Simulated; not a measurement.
WS:
```
WS
1.0
    3.11331     0.00000     0.00000
   -1.55665     2.69620     0.00000
    0.00000     0.00000     3.46006
W S
1 1
Direct
  0.00000   0.00000   0.00000
  0.33333   0.66667   0.50000
```

Relaxed with PBE. Special points in fractions of this cell's reciprocal vectors: Γ (0.000, 0.000, 0.000); M (0.500, 0.000, 0.000); K (0.333, 0.333, 0.000); A (0.000, 0.000, 0.500); L (0.500, 0.000, 0.500); H (0.333, 0.333, 0.500).

Task: List the band energies nearest the Fermi level at these points for the unnamed program at the PBE with spin–orbit coupling level (PAW).

Result: In eV from the Fermi level; about four levels below and three above (degenerate sets whole), none deeper than 8.9 eV; points with the same levels are listed once.

```json
[
 {"k": "Γ", "below": "-4.41 -4.41 -4.23 -4.23", "above": "0.06 0.06 0.36 0.36"},
 {"k": "M", "below": "-3.72 -3.72 -0.85 -0.85", "above": "1.77 1.77 2.35 2.35"},
 {"k": "K", "below": "-1.11 -0.77 -0.67 -0.47", "above": "0.82 0.87 5.23"},
 {"k": "A", "below": "-1.72 -1.72 -0.89 -0.89", "above": "1.14 1.14 1.32 1.32"},
 {"k": "L", "below": "-5.79 -5.79 -2.76 -2.76", "above": "0.55 0.55 1.65 1.65"},
 {"k": "H", "below": "-6.23 -6.18 -2.28 -2.23", "above": "0.60 0.67 1.79"}
]
```

Space group P-6m2. The start of the workflow was typed in or built on a structure type; neither database checked (COD, Materials Project) lists it. Its standing as an ambient phase is unchecked. The PBE relaxation kept the symmetry of its start; its stability against distortions is not shown here. The workflow began spin-polarised and lost its moments. Its formation energy is positive at this level, so the cell may be metastable or incomplete.

Potentials: the earlier of the program's two PAW sets.
